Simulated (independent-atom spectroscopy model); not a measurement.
Simulated ion backscattering from a thin film (Rutherford cross sections with L'Ecuyer screening, mean atomic weights, no energy loss or resonances); ideal resolution, and atoms about as light as the ion give no peak. Conditions: 2.3 MeV ⁴He ions, scattering angle 160°.

Question: Which composition gives this spectrum?

| energy (keV) | relative intensity |
| --- | --- |
| 1288 | 38.9 |
| 1741 | 80.2 |
| 2059 | 100.0 |

In this model the signal per atom, relative to the largest, is 0.0487 for the peak at 1288, 0.201 for the peak at 1741, 1.00 for the peak at 2059.

A. CeAl₈Fe₄
B. CeAl₁₀Fe₂
C. Ce₂AlFe₃
D. Ce₂Al₃Fe

Answer: A. Assignments: 1288 Al, 1741 Fe, 2059 Ce. Intensity over signal per atom gives Al 38.9/0.0487 ≈ 800, Fe 80.2/0.201 ≈ 400, Ce 100.0/1.00 ≈ 100, in the ratio 8 : 4 : 1.
